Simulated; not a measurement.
Method: DFT PBE, scalar-relativistic, plane waves, PAW. Settings of the last relaxation (4-atom cell): 420 eV, 16×12×8 k points, Gaussian smearing of 0.10 eV, no spin polarisation.

Formation energies are uncorrected and count from the elements' standard states at the same level.

Question: Propose a candidate for an orthorhombic metal that holds Rh and 1 more element, with a formation energy near −0.36 eV/atom and a density near 13.60 g/cm³, in a cell of 4 atoms. Its symmetry should be Pmmm (No. 47).

Answer: TaRh3, space group Pmmm (No. 47). Around Ta lie 10 Rh at 2.77–2.78 Å and 2 Ta at 2.81 Å; Rh on a site of symmetry mm2 has 8 Rh at 2.70–2.85 Å and 4 Ta at 2.77 Å; Rh on a site of symmetry mmm is surrounded by 10 Rh at 2.73–2.81 Å and 2 Ta at 2.78 Å.

```yaml
crystal:
  lattice:
    - [2.81273, 0.00000, 0.00000]
    - [0.00000, 3.82868, 0.00000]
    - [0.00000, 0.00000, 5.55210]
  atoms:
    - { symbol: Ta, position: [0.50000, 0.00000, 0.50000] }
    - { symbol: Rh, position: [0.00000, 0.50000, 0.75659] }
    - { symbol: Rh, position: [0.00000, 0.50000, 0.24341] }
    - { symbol: Rh, position: [0.50000, 0.00000, 0.00000] }
```

| Item | Value |
| --- | --- |
| Volume per atom | 14.95 Å³ |
| Density | 13.60 g/cm³ |
| Formation energy | −0.36 eV/atom |
| Gap on the 16×12×8 mesh of the 4-atom cell | 0 eV (a metal) |

The cell was found from a structure generator's guess, not taken from experiment. The answer needn't be unique; the calculation gave this one.

Spin–orbit coupling, which can matter for Ta, is left out. Symmetry constrained the relaxation, so the result can be a saddle point.

Wall-clock times with 4 atoms in the input, where recorded: PBE single point (2 runs), 1.7 to 3.8 s each; PBE cell relaxation (3 runs), 4 to 41 s each. They ran on 4 threads of Intel Xeon 6975P-C (Granite Rapids). Launch command: `dft run input.yaml --threads 4 --pin off --max-ram 8192MiB --backend cpu --events-out ev --progress --plain --runs-dir out`. This isn't a like-for-like benchmark. The hosts were shared, so the times are rough. The program was a development build.
